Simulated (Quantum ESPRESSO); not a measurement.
Field gradients of ScBr$_{3}$ from PBE PAW (JTH datasets; density from pw.x of a modified build of Quantum ESPRESSO, gradients reconstructed from it by a script). The input of pw.x:

```
&CONTROL
  calculation = 'scf'
  prefix = 'x'
  pseudo_dir = './pseudo'
  outdir = './out'
  tprnfor = .true.
/
&SYSTEM
  ibrav = 0
  nat = 8
  ntyp = 2
  ecutwfc = 40
  ecutrho = 160
  occupations = 'fixed'
  nbnd = 36
/
&ELECTRONS
  conv_thr = 1e-11
/
ATOMIC_SPECIES
Sc 44.956 Sc.GGA_PBE-JTH.UPF
Br 79.904 Br.GGA_PBE-JTH.UPF
CELL_PARAMETERS angstrom
    9.918699925298     0.000000000000     0.000000000000
   -4.959349962649     8.589846107823     0.000000000000
    0.000000000000     0.000000000000     3.524290000000
ATOMIC_POSITIONS crystal
Sc     0.333333000000     0.666667000000     0.750000000000
Sc     0.666666333333     0.333333666667     0.250000000000
Br     0.215934166667     0.431869333333     0.250000000000
Br     0.784065166667     0.568131333333     0.750000000000
Br     0.784065166667     0.215934833333     0.750000000000
Br     0.215934166667     0.784065833333     0.250000000000
Br     0.568130666667     0.784065833333     0.250000000000
Br     0.431868666667     0.215934833333     0.750000000000
K_POINTS automatic
3 3 6 0 0 0
```
The cell comes from the Materials Project (a computed structure). It is ScBr3 in P6₃/mmc; whether this form has been observed was not checked. Stability against distortions was not tested. The layers lie 3.7 Å apart; this gap hangs on dispersion, and neither it nor the stacking was checked against the measured crystal. The run has no spin polarisation.

Vzz is the sum of three terms, each taken along its main axis: the smooth valence density, the ions (nucleus and frozen core) with the augmentation charges of all other spheres, and the all-electron minus smooth density in the atom's own sphere. The split hangs on the datasets.  Cores are frozen. Against all-electron runs on small test molecules, this scheme's |Vzz| missed by −11 % on Sc, −5 % on Br.

```csv
site,smooth valence density,ions and other spheres,own sphere,Vzz (a.u.)
"Sc (atoms 1, 2)",-0.194,0.193,(withheld),(withheld)
"Br (atoms 3, 4, 5, 6, 7, 8)",0.043,-0.083,(withheld),(withheld)
```

Task: Some entries are withheld; supply them.

Result: 
- Sc (atoms 1, 2), own sphere: -0.323
- Sc (atoms 1, 2), Vzz (a.u.): -0.324
- Br (atoms 3, 4, 5, 6, 7, 8), own sphere: -1.546
- Br (atoms 3, 4, 5, 6, 7, 8), Vzz (a.u.): -1.586
